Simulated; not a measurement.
Relaxed-ion elastic tensor of WN (NiAs type, P6_3/mmc) in GPa (Voigt order), the unnamed program at the PBEsol level (PAW); density 16.55 g/cm³, 9.93 Å³ per atom.

```json
[
 {"": "1", "1": "674", "2": "261", "3": "258", "4": "0.0", "5": "0.0", "6": "0.0"},
 {"": "2", "1": "261", "2": "674", "3": "258", "4": "0.0", "5": "0.0", "6": "0.0"},
 {"": "3", "1": "258", "2": "258", "3": "819", "4": "0.0", "5": "0.0", "6": "0.0"},
 {"": "4", "1": "0.0", "2": "0.0", "3": "0.0", "4": "305", "5": "0.0", "6": "0.0"},
 {"": "5", "1": "0.0", "2": "0.0", "3": "0.0", "4": "0.0", "5": "305", "6": "0.0"},
 {"": "6", "1": "0.0", "2": "0.0", "3": "0.0", "4": "0.0", "5": "0.0", "6": "207"}
]
```

Question: Is the crystal mechanically stable?

Answer: Yes: the smallest eigenvalue of C is 207 GPa.

Question: Work out the Voigt, Reuss and Hill averages.

Answer: K_V = 413, K_R = 410, K_H = 412; G_V = 256, G_R = 248, G_H = 252 GPa.

Question: Give Young's modulus, Poisson's ratio, Pugh's ratio and the universal anisotropy index.

Answer: E = 9KG/(3K + G) = 628 GPa; ν = 0.25; K/G = 1.63 (brittle by the Pugh limit of 1.75); A_U = 5G_V/G_R + K_V/K_R − 6 = 0.17.

Question: Estimate the sound speeds and the Debye temperature.

Answer: v_l = √((K + 4G/3)/ρ) = 6720 m/s, v_t = √(G/ρ) = 3900 m/s, mean 4330 m/s; Θ = (h/k)(3n/4πV)^(1/3) v_m = 600 K.

Question: Solve the Christoffel equation for the three sound speeds along x, y, z.

Answer: Eigenvalues of C_ijkl n_j n_l equal ρv². In km/s, slowest first: x 3.53, 4.29, 6.38; y 3.53, 4.29, 6.38; z 4.29, 4.29, 7.03.

Question: How much does each axis shrink under pressure?

Answer: Linear compressibilities β_i = Σ_j S_ij (j = 1 to 3): x 0.89, y 0.89, z 0.66 per TPa.

The start of the workflow was typed in or built on a structure type; neither database checked (COD, Materials Project) lists it. COD files the formula under space group No. 187, 225, so this cell is another polymorph or a model. Its standing as an ambient phase is unchecked. The cell was relaxed with PBEsol under the symmetry of its start; of distortions, only those at the zone centre were tested. The workflow began spin-polarised and lost its moments. As this level gives no gap, shear constants depend on the k-mesh and smearing (Fermi–Dirac, 0.1 eV here). On the denser mesh and wider smearing of the elastic run this cell carries a stress of 0.4 GPa. Spin–orbit coupling is left out wherever it is not named.

Potentials: the earlier of the program's two PAW sets. The files were generated under PBE; for other functionals the program regenerates the frozen cores, and for LDA and PBEsol the local potential too.
